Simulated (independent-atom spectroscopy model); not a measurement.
Calculated by the mixture rule from the Elam, Ravel and Sieber tables (narrow beam). Densities come from database cells, mostly DFT-relaxed, and some compounds are hypothetical. Photon energy 511 keV.

Question: Which material comes closest to a target of 9.4 for narrow-beam half-value layer (mm)?
A. Ce₃S₃N (5.47 g/cm³)
B. Ho₃Sc (7.567 g/cm³)
C. Er₂Fe₁₂P₇ (8.049 g/cm³)
D. CsAlNiF₆ (4.351 g/cm³)

Answer: C. The values are Ho₃Sc 8.01; Er₂Fe₁₂P₇ 9.22; Ce₃S₃N 12.8; CsAlNiF₆ 17.9.
